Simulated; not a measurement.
Al2O3 (corundum) was relaxed and computed twice (plane waves, PAW), once with PBE and once with r²SCAN.

```tsv
	run 1	run 2
cell	a = b = 4.758 Å, c = 12.992 Å, α = β = 90.00°, γ = 120.00°	a = 4.808 Å, b = 4.808 Å, c = 13.123 Å, α = 90.00°, β = 90.00°, γ = 120.00°
gap (eV)	7.15	5.86
ΔH_f (eV/atom)	-3.28	-2.96
B₀ by P(V) fit (GPa)	256	230
electron conductivity mass (mₑ)	0.39	0.37
```

Question: Which run used which functional?

Answer: Run 1 is r²SCAN, run 2 is PBE.

All cells were relaxed under the symmetry of their starts (and spin orders); stability against distortions was not tested throughout.

Potentials: the earlier of the program's two PAW sets.

The program is a plane-wave DFT code.

Formation energies count from the lowest solids of the elements computed at the same level, not from gases.
